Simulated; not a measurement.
# How far is this Cd₂SeS from the hull?

Theory: DFT PBE, scalar-relativistic, plane waves, PAW. All cells share a 420 eV cutoff and Γ-centred k meshes spaced at most about 0.3 Å⁻¹ (about 0.25 or finer for metals, 2π included). No spin polarisation.

The zero of energy is the elements' standard structures at the same level; no fitted shifts are applied.

All energies are static (0 K, no zero-point motion). The reference forms of S and Se are held partly by dispersion forces, which this level lacks.

The competitors are the elements and 6 reference phases of this chemical system (from databases or known types: Cd2S, Cd2SeS, CdS, CdS2, CdSe, CdSe2), relaxed at the same level; other known phases may be missing.

The candidate was reached from: random cell.

Space group C2/m (No. 12). a = 5.664 Å, b = 9.003 Å, c = 4.254 Å, α = 90.00°, β = 112.83°, γ = 90.00°
```json
{"atom": "Cd", "site": "4h", "symmetry": "2", "x": "0.5000", "y": "0.8124", "z": "0.5000"}
{"atom": "Se", "site": "2c", "symmetry": "2/m", "x": "0.0000", "y": "0.0000", "z": "0.5000"}
{"atom": "S", "site": "2b", "symmetry": "2/m", "x": "0.5000", "y": "0.0000", "z": "0.0000"}
```

Task: Is it stable, and against what?

Result: Not stable. Its formation energy is -0.047 eV/atom. The lowest competing mixture at this composition is this:

```tsv
phase	space group	source	share of atoms	ΔE_f (eV/atom)
CdS	P6_3mc (No. 186)	COD	0.5000	-0.660
CdSe	F-43m (No. 216)	Materials Project	0.5000	-0.633
```

The mixture lies at -0.647 eV/atom, and the candidate lies 0.60 eV/atom above it. The candidate matches no cell in the subsets of the Crystallography Open Database and the Materials Project at hand. The margin is far too high for a likely synthesis.
